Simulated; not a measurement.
SiGe in space group I-4m2 (No. 119; Pearson symbol tI20) at seven volumes, plane-wave PAW r²SCAN, shape and atoms relaxed at each. One row is withheld.

```tsv
V (Å³/atom)	P (GPa)	gap on the k-mesh (eV)
19.468	9.82	0.36
20.110	6.00	0.42
20.752	2.76	0.47
21.394	0.00	0.53
22.036	-2.33	0.57
22.678	-4.30	0.61
23.319	?	?
```

### Question
Fit the shown pressures and predict the withheld one.

### Answer
P = (3/2)B₀(x^(7/2) − x^(5/2))[1 + (3/4)(B′ − 4)(x − 1)] with x = (V₀/V)^(2/3). Least squares on the six rows gives V₀ = 21.396 Å³/atom, B₀ = 84.2 GPa, B′ = 4.47. At V = 23.319, x = 0.9442 and P = -5.98 GPa. The run itself gave -5.97 GPa.

### Question
Do the same for the gap.

### Answer
A parabola in y = ln(V/V₀) gives E_g = 0.53 + (1.6)y + (-2)y² eV; at y = 0.0861 that is 0.65 eV. The run gave 0.63 eV.

The start of the workflow was typed in or built on a structure type; neither database checked (COD, Materials Project) lists it. Its standing as an ambient phase is unchecked. The r²SCAN relaxation kept the symmetry of its start; whether a distortion lowers the energy is not shown. Scalar-relativistic: spin–orbit coupling is off unless named, which matters more the heavier the elements.

Potentials: the earlier of the program's two PAW sets. The files were generated under PBE; for other functionals the program regenerates the frozen cores, and for LDA and PBEsol the local potential too.
